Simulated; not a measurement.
**Computed properties of ScSi**

ScSi:
```
ScSi
1.0
    3.28223     0.00000     0.00000
    0.00000     3.28223     0.00000
    0.00000     0.00000     3.28223
Sc Si
1 1
Direct
  0.00000   0.00000   0.00000
  0.50000   0.50000   0.50000
```

Space group Pm-3m (No. 221), CsCl type; conventional cell a = 3.2822 Å, b = 3.2822 Å, c = 3.2822 Å, α = 90.00°, β = 90.00°, γ = 90.00°.

Method: the unnamed program at the PBEsol level (PAW). The cell and atoms are relaxed at this level. Other levels are named where they apply.

### Cell and energy

| Item | Value |
|---|---|
| Volume per atom | 17.68 Å³ |
| Density | 3.43 g/cm³ |
| Formation energy from the elements (no fitted shifts) | -0.48 eV/atom |

### Electronic structure

| Item | Value |
|---|---|
| Electronic character | metallic (no gap) |
| Density of states at the Fermi level | 1.2 states/eV per atom (mean over ±0.08 eV) |

### Mechanics

| Quantity | Result |
|---|---|
| Bulk modulus (Birch–Murnaghan fit) | 917 kbar |
| Pressure derivative B′ | 3.6 |
| Elastic constants (relaxed ions, GPa) | C11 = 2.6, C12 = 135, C44 = -52.2 |
| Mechanical stability | unstable (C has a negative eigenvalue) |

### Phonons

| Quantity | Result |
|---|---|
| Highest zone-centre frequency | 251 cm⁻¹ |
| Zone-centre stability | no imaginary mode at Γ |

A made-up cell: these elements were put on the sites of a structure type; neither database checked (COD, Materials Project) lists it. Whether it is the stable phase at ambient conditions was not checked. The cell was relaxed with PBEsol under the symmetry of its start. The run is not spin-polarised. As this level gives no gap, shear constants depend on the k-mesh and smearing (Fermi–Dirac, 0.1 eV here). As this level gives no gap, phonon frequencies hold no LO–TO term and depend on the k-mesh and smearing (Fermi–Dirac, 0.1 eV here). The references are the lowest solids computed at this level, not always the standard phases.

Potentials: the earlier of the program's two PAW sets. The files were generated under PBE; for other functionals the program regenerates the frozen cores, and for LDA and PBEsol the local potential too.
